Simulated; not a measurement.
Starting cell, LaF$_{3}$ (space group P6_3/mmc):

```xyz
8
Lattice="4.0765 0.0000 0.0000 -2.0383 3.5304 0.0000 0.0000 0.0000 7.2069" Properties=species:S:1:pos:R:3 pbc="T T T"
La     2.0383     1.1768     1.8017
La     0.0000     2.3536     5.4052
F      0.0000     2.3536     3.0197
F      2.0383     1.1768     4.1872
F      2.0383     1.1768     6.6232
F      0.0000     2.3536     0.5838
F      0.0000     0.0000     5.4052
F      0.0000     0.0000     1.8017
```

The atoms are displaced by Q × the pattern below (from a DFPT mode at Γ, largest move 1; Q in Å), at fixed cell. It is one choice among 2 degenerate patterns.

```json
[
 {"atom": "F3", "x": "0.000", "y": "-1.000", "z": "0.000"},
 {"atom": "F4", "x": "0.000", "y": "1.000", "z": "0.000"},
 {"atom": "F5", "x": "0.000", "y": "-1.000", "z": "0.000"},
 {"atom": "F6", "x": "0.000", "y": "1.000", "z": "0.000"}
]
```

Atoms not listed stay in place.

All values below come from LDA (plane waves to 420 eV, PAW, scalar-relativistic). k mesh 9×9×5 (Γ-centred), Fermi-Dirac smearing 0.05 eV. The energy includes the smearing's −TS. LaF3 is run without spin polarisation. LaF3 was relaxed with its symmetry unable to fall. This is one of several known forms of LaF3; the measured ambient cells at hand have space group No. 165. ΔE is measured from the undisplaced structure.

```csv
Q (Å),ΔE (meV/cell)
-0.180,321
-0.120,139
-0.060,34
0.000,0
0.060,34
0.120,139
0.180,321
```

Which DFPT wavenumber at Γ belongs to this mode?
A) 71 cm⁻¹
B) 463 cm⁻¹
C) 385 cm⁻¹
D) 261 cm⁻¹

D, 261 cm⁻¹. The curvature of the scan gives 261 cm⁻¹

(For displaced atoms, the force is minus the slope of the energy, and its curvature is a force constant, which sets phonon frequencies.)
